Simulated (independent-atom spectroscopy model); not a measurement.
Simulated: angle-resolved photoelectron peak ratio of a uniform film on a substrate, with effective attenuation lengths from TPP-2M inelastic mean free paths (nominal band gaps) corrected for elastic scattering by the single-scattering albedo, Dirac-Hartree-Slater cross sections, magic-angle geometry in the dipole approximation. Angles are from the surface normal. Film B₄C (2.44 g/cm³) on GaN (6.15 g/cm³), photon energy 9251.7 eV, peaks B 1s (film) and Ga 2s (substrate).

Attenuation lengths: 15.3 nm for the film peak in the film, 13.7 nm for the substrate peak in the film and 9.61 nm in the substrate.

Q: The model is R = R∞·[1 − exp(−d/(L_f cos θ))]/exp(−d/(L_s cos θ)), with L_f and L_s the lengths of the film and substrate peaks in the film, and R∞ = 0.03896 the ratio of the two bulk signals. How thick is the film?

| emission angle (°) | film/substrate ratio |
| --- | --- |
| 0 | 0.00205 |
| 10 | 0.00208 |
| 20 | 0.00218 |
| 30 | 0.00238 |
| 40 | 0.00270 |
| 45 | 0.00293 |
| 50 | 0.00324 |
| 55 | 0.00365 |

A: d = 0.78 nm. At normal emission 1 − exp(−d/L_f) = 0.0496 and exp(−d/L_s) = 0.945, which gives R ≈ 0.00205.
